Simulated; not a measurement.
How far is this Ti₂C from the hull?

Level of theory: DFT PBE, scalar-relativistic, plane waves, PAW. All cells share a 420 eV cutoff and Γ-centred k meshes spaced at most about 0.3 Å⁻¹ (about 0.25 or finer for metals, 2π included). No spin polarisation.

The zero of energy is the elements' standard structures at the same level; no fitted shifts are applied.

Temperature and zero-point effects are left out. The reference form of C is held partly by dispersion forces, which this level lacks.

The competitors are the elements and 4 reference phases of this chemical system (from databases or known types: Ti2C, Ti3C2, Ti8C5, TiC), relaxed at the same level; other known phases may be missing.

The candidate was reached from: random cell.

Space group P-4m2 (No. 115). a = 3.758 Å, b = 3.758 Å, c = 2.805 Å, α = 90.00°, β = 90.00°, γ = 90.00°
```tsv
atom	site	symmetry	x	y	z
Ti	2g	2mm.	0.5000	0.0000	0.7076
C	1b	-4m2	0.5000	0.5000	0.0000
```

Problem. Where does it stand against these competitors?

Solution. Not the lowest form: another structure of the same formula lies lower. Its formation energy is -0.176 eV/atom. The lowest competing phase at this composition is this:

```json
{"phase": "Ti2C", "space group": "Fd-3m (No. 227)", "source": "Materials Project", "share of atoms": "1.0000", "ΔE_f (eV/atom)": "-0.664"}
```

The candidate lies 0.49 eV/atom above this phase. The candidate matches no cell in the subsets of the Crystallography Open Database and the Materials Project at hand. A phase this far over the hull is unlikely to be made.
